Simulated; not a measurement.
Mn₃Ge:
```xyz
4
Lattice="3.5924 0.0000 0.0000 0.0000 3.5924 0.0000 0.0000 0.0000 3.5924" Properties=species:S:1:pos:R:3 pbc="T T T"
Mn     0.0000     1.7962     1.7962
Mn     1.7962     0.0000     1.7962
Mn     1.7962     1.7962     0.0000
Ge     0.0000     0.0000     0.0000
```
The run is spin-polarised; directions of the spins, atom by atom: ↑ ↑ ↑ 0.

Relaxed with PBEsol. Special points in fractions of this cell's reciprocal vectors: Γ (0.000, 0.000, 0.000); X (0.000, 0.500, 0.000); M (0.500, 0.500, 0.000); R (0.500, 0.500, 0.500).

### Question
List the band energies nearest the Fermi level at these points for the unnamed program at the PBEsol level (PAW).

### Answer
In eV from the Fermi level; about four levels below and three above (degenerate sets whole), none deeper than 8.9 eV; points with the same levels are listed once.

```
k                                  below                above
---  -----------------------------------  -------------------
Γ ↑  -0.89 -0.89 -0.89 -0.66 -0.66 -0.66       0.11 0.11 0.90
X ↑              -0.87 -0.55 -0.55 -0.41  0.25 1.45 4.36 4.36
M ↑              -0.85 -0.62 -0.46 -0.32       0.06 1.98 1.98
R ↑        -0.97 -0.97 -0.97 -0.55 -0.55  0.14 1.08 1.08 1.08
Γ ↓  -2.26 -2.26 -2.26 -0.51 -0.51 -0.51       0.92 0.92 0.92
X ↓              -1.35 -0.55 -0.55 -0.06       0.28 0.86 0.86
M ↓              -1.23 -1.23 -0.39 -0.39       0.62 0.87 0.87
R ↓  -3.09 -3.09 -3.09 -0.40 -0.40 -0.40  0.42 1.05 1.05 1.05
```

Space group Pm-3m (Cu3Au type). The workflow started from a Materials Project entry (that database holds measured and hypothetical structures alike); the Crystallography Open Database copy checked does not list it. Whether it is the stable phase at ambient conditions was not checked. Symmetry was held in the PBEsol relaxation; whether a distortion lowers the energy is not shown. Magnetic state: ferromagnetic, chosen from 4 collinear starts compared on coarse meshes (ties went to the first, and starts can fall back to one state), not a proven ground state. Scalar-relativistic: spin–orbit coupling is off unless named, which matters more the heavier the elements.

Potentials: the later of the program's two PAW sets.
